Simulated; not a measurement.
LiTaO3:
```
LiTaO3
1.0
    3.91965     0.00000     0.00000
    0.00000     3.91965     0.00000
    0.00000     0.00000     3.99915
Ta Li O
1 1 3
Cartesian
  1.95982   1.95982   1.63414
  0.00000   0.00000   0.60244
  1.95982   1.95982   3.46525
  1.95982   0.00000   1.36019
  0.00000   1.95982   1.36019
```

x, y and z are the axes in which the lattice vectors are written.

Task: Give the high-frequency dielectric tensor and the Born effective charge tensors of the independent atoms from DFPT, PBEsol (plane waves, PAW).

Result: 
ε∞:
```
4.55  0.00  0.00
0.00  4.55  0.00
0.00  0.00  4.36
```
Z* of atom 1 (Ta), rows: field, columns: displacement, in e:
```
7.59  0.00  0.00
0.00  7.59  0.00
0.00  0.00  6.82
```
Z* of atom 2 (Li), rows: field, columns: displacement, in e:
```
1.11  0.00  0.00
0.00  1.11  0.00
0.00  0.00  1.02
```
Z* of atom 3 (O), rows: field, columns: displacement, in e:
```
-1.27   0.00   0.00
 0.00  -1.27   0.00
 0.00   0.00  -5.28
```
Z* of atom 4 (O), rows: field, columns: displacement, in e:
```
-1.65   0.00   0.00
 0.00  -5.77   0.00
 0.00   0.00  -1.28
```

Space group P4mm. The start of the workflow was typed in or built on a structure type; neither database checked (COD, Materials Project) lists it. It is not the phase usual at ambient conditions (space group No. 161). The PBEsol relaxation kept the symmetry of its start; whether a distortion lowers the energy is not shown. No spin polarisation was allowed. Scalar-relativistic: spin–orbit coupling is off unless named, which matters more the heavier the elements.

Potentials: the earlier of the program's two PAW sets. The files were generated under PBE; for other functionals the program regenerates the frozen cores, and for LDA and PBEsol the local potential too.
